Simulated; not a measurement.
A scan (energy against volume; even scaling of the relaxed cell, symmetry kept) gave these values. Computed with r2SCAN (plane waves to 500 eV, PAW, scalar-relativistic).

The bulk modulus at fixed cell shape B₀ (third-order Birch-Murnaghan fit) is 29.2 GPa. The pressure derivative B₀′ (fit) comes out as 5.8 and the equilibrium volume of the fit is 20.17 Å³/atom.

Task: Of these crystals, all scanned alike, which one is it?
A) Ti₃Al (D019 type, space group P6_3/mmc)
B) ZnSiP₂ (chalcopyrite)
C) CsGeI₃ (space group R3m)
D) CaHBr (space group P4/nmm)

Result: D, CaHBr (space group P4/nmm). The others have, for the bulk modulus at fixed cell shape: Ti3Al 121 GPa, CsGeI3 10.5 GPa, ZnSiP2 93.6 GPa

All were relaxed with their symmetry unable to fall. Relaxed ZnSiP2 has the space group of a phase filed in the COD or a table of measured cells, and wasn't matched to it further. Spin-orbit coupling is left out. The relaxation of CsGeI3 began in Cm and ended in this group. Ti3Al is run without spin polarisation. With the shape held, the modulus is that of even scaling; a crystal free to change shape is softer.

(Under strain, the slope of the energy per volume gives the stress and its curvature an elastic modulus.)
